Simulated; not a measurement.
HfSi (CsCl type), relaxed with PBEsol (plane waves, PAW): a = b = c = 3.2507 Å, α = β = γ = 90.00°.

* **ΔH_f (eV/atom)**: -0.32
* **B₀ by P(V) fit (GPa)**: 134

The same phase is relaxed and computed with r²SCAN in the same code. What are the cell and these values now?

a = b = c = 3.276 Å, α = β = γ = 90.00°.

ΔH_f (eV/atom): -0.19
B₀ by P(V) fit (GPa): 129

Constructed cells (a structure type filled with these elements, in neither database checked): HfSi, CsCl type. Unstable at this level: HfSi, CsCl type with PBEsol; HfSi, CsCl type with r²SCAN. All cells were relaxed under the symmetry of their starts (and spin orders); stability against distortions was not tested throughout. Rows with no word on spin ran without spin polarisation. Spin–orbit coupling is left out wherever it is not named.

Potentials: the earlier of the program's two PAW sets. The files were generated under PBE; for other functionals the program regenerates the frozen cores, and for LDA and PBEsol the local potential too.

The program is a plane-wave DFT code.

Formation energies count from the lowest solids of the elements computed at the same level, not from gases.
